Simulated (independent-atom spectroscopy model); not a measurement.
KBaBP₂O₈: X-ray fluorescence

Material: KBaBP₂O₈, density 3.241 g/cm³ (from a DFT-relaxed cell). Calculated with the Sherman equation for a thick sample under monochromatic light: primary fluorescence only, ideal detector. Only a fixed set of main lines is modelled (Kα, Kβ; from Sc Lℓ, Lη, Lα, Lβ1-4,6,15, Lγ1-3; from Gd Mα and Mβ, which are rough), and Siegbahn partners within 80 eV are merged at their weighted mean. Lines under 1 keV or 0.3 % are left out.

Input settings:

```yaml
task: "xrf"
elements: ["K", "Ba", "B", "P", "O"]
counts: [1, 1, 1, 2, 8]
density: 3.241   # g/cm^3
photon_energy: 40.0   # keV
incidence_angle: 90   # deg
take_off_angle: 30   # deg
```

Conditions: 40 keV photons, incidence 90°, take-off 30° from the surface.

```
energy (keV)  assignment  relative intensity  depth (μm)
       4.465    Ba Lα1,2                0.34         5.5
      31.817      Ba Kα2                53.5         180
      32.194      Ba Kα1               100.0         190
      36.353    Ba Kβ1,3                33.4         210
      37.257      Ba Kβ2                 7.3         220
```

The depth is the 1/e sampling depth of each line in this geometry.

No peak is listed for K, B, P, O: its lines are not excited, lie outside the range or fall under the cut.
